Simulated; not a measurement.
BaF2 (space group P6_3/mmc)

```
CELL_PARAMETERS angstrom
      8.62162     0.00000     0.00000
     -2.15540     3.73327     0.00000
      0.00000     0.00000     5.78989
ATOMIC_POSITIONS crystal
  Ba 0.16667 0.66667 0.25000
  Ba 0.66667 0.66667 0.25000
  Ba 0.33333 0.33333 0.75000
  Ba 0.83333 0.33333 0.75000
  F  0.00000 0.00000 0.50000
  F  0.50000 0.00000 0.50000
  F  0.00000 0.00000 0.00000
  F  0.50000 0.00000 0.00000
  F  0.33333 0.33333 0.25000
  F  0.83333 0.33333 0.25000
  F  0.16667 0.66667 0.75000
  F  0.66667 0.66667 0.75000
```

The atoms are displaced by Q × the pattern below (from a DFPT mode at M = (0.5, 0.0, 0.0), largest move 1; Q in Å), at fixed cell. (q is in reciprocal vectors of the primitive cell; the cell shown is doubled to hold the pattern.)

```json
[
 {"atom": "Ba1", "x": "-0.052", "y": "0.090", "z": "0.000"},
 {"atom": "Ba2", "x": "0.052", "y": "-0.090", "z": "0.000"},
 {"atom": "Ba3", "x": "-0.052", "y": "0.090", "z": "0.000"},
 {"atom": "Ba4", "x": "0.052", "y": "-0.090", "z": "0.000"},
 {"atom": "F9", "x": "0.500", "y": "-0.866", "z": "0.000"},
 {"atom": "F10", "x": "-0.500", "y": "0.866", "z": "0.000"},
 {"atom": "F11", "x": "0.500", "y": "-0.866", "z": "0.000"},
 {"atom": "F12", "x": "-0.500", "y": "0.866", "z": "0.000"}
]
```

Atoms not listed stay in place.

Computed with LDA (plane waves to 420 eV, PAW, scalar-relativistic). k mesh 9×9×6 (Γ-centred), Fermi-Dirac smearing 0.05 eV. Energies are smeared free energies. BaF2 was relaxed with its symmetry unable to fall, and is a saddle point at this level: another mode at M is imaginary (105i cm⁻¹), though the energy rises along the one scanned here. This structure of BaF2 comes from the Materials Project and wasn't matched to a measured cell, so whether it has been observed is unchecked; the measured ambient cells at hand have space group No. 225. ΔE is measured from the undisplaced structure.

```csv
Q (Å),ΔE (meV/cell)
-0.180,withheld
-0.150,351
-0.120,223
-0.090,125
-0.060,55
-0.030,14
0.000,0
0.030,14
0.060,55
0.090,125
0.120,223
0.150,351
0.180,withheld
```

Fit an even polynomial form (powers 2, 4) to the given rows and predict ΔE at Q = -0.180.

Least squares on the 11 given rows: ΔE = (15300)·Q² + (13280)·Q⁴, in meV/cell with Q in Å; root-mean-square residual 0.2 meV/cell. At -0.180 the fit gives 510 meV/cell; the calculation gives 509 meV/cell, so the extrapolation is off by 1 (+0.2 %). The quadratic term alone would give 496 meV/cell.

(A displaced cell: forces are minus the slopes of the energy, force constants its curvatures, and phonons follow from these.)
